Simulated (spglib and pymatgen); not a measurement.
```cif
data_Rh3Ta
_chemical_formula_sum 'Ta1 Rh3'
_space_group_name_H-M_alt 'Pm-3m'
_space_group_IT_number 221
_space_group_name_Hall '-P 4 2 3'
_cell_length_a 3.86978
_cell_length_b 3.86978
_cell_length_c 3.86978
_cell_angle_alpha 90.000
_cell_angle_beta 90.000
_cell_angle_gamma 90.000
loop_
_atom_site_label
_atom_site_type_symbol
_atom_site_symmetry_multiplicity
_atom_site_Wyckoff_symbol
_atom_site_fract_x
_atom_site_fract_y
_atom_site_fract_z
_atom_site_occupancy
Ta1 Ta 1 a 0.00000 0.00000 0.00000 1
Rh1 Rh 3 c 0.00000 0.50000 0.50000 1
```

Problem. Do the factor-group analysis of the Γ-point phonons.

Solution. Point group m-3m, 4 atoms in the primitive cell, 12 modes. Γ = 3T1u + T2u. Acoustic: T1u. IR active: 2T1u. Raman active: none. Silent: T2u. (Labels as in phonopy's character tables, standard setting.)

The structure is the DFT-relaxed one (GGA, GGA+U or r2SCAN) of Materials Project entry mp-1020. (spglib and pymatgen; tolerance 0.01 Å.)
